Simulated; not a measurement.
## Profile along the Nb–N line in NbN (space group P-6m2)

NbN (space group P-6m2)

```
CELL_PARAMETERS angstrom
      2.95290     0.00000     0.00000
     -1.47645     2.55728     0.00000
      0.00000     0.00000     2.87640
ATOMIC_POSITIONS crystal
  Nb 0.66667 0.33333 0.50000
  N  0.33333 0.66667 0.00000
```

Fields along a shortest Nb–N line of a (-1 2 -1 0) plane (2.23 Å), from Nb to N, interpolated on the slice's grid (step about 0.2 Å). Computed with r2SCAN (plane waves to 500 eV, PAW, scalar-relativistic). k mesh 18×18×16. Inside the PAW spheres the values are not all-electron values, and peaks at nuclei hang on which shells count as valence. NbN is run without spin polarisation. NbN was relaxed with its symmetry unable to fall.

| distance from Nb (Å) | valence electron density (e/Å³) | electron localisation function |
|---|---|---|
| 0.00 | 4.10 | x |
| 0.11 | 4.38 | x |
| 0.22 | 4.92 | x |
| 0.33 | 5.14 | x |
| 0.45 | 4.80 | 0.72 |
| 0.56 | 3.87 | 0.77 |
| 0.67 | 2.71 | 0.74 |
| 0.78 | 1.69 | 0.59 |
| 0.89 | 1.01 | 0.36 |
| 1.00 | 0.66 | 0.20 |
| 1.11 | 0.54 | 0.19 |
| 1.23 | 0.56 | 0.35 |
| 1.34 | 0.69 | 0.60 |
| 1.45 | 0.94 | 0.77 |
| 1.56 | 1.35 | 0.83 |
| 1.67 | 1.93 | 0.80 |
| 1.78 | 2.64 | 0.70 |
| 1.90 | 3.26 | x |
| 2.01 | 3.54 | x |
| 2.12 | 3.51 | x |
| 2.23 | 3.43 | x |

x: too close to a nucleus for the ELF to mean much.

Density on the Nb–N line (2.23 Å) at its density minimum, 1.2 Å from Nb: 0.53 e/Å³. ELF at that point: 0.3.
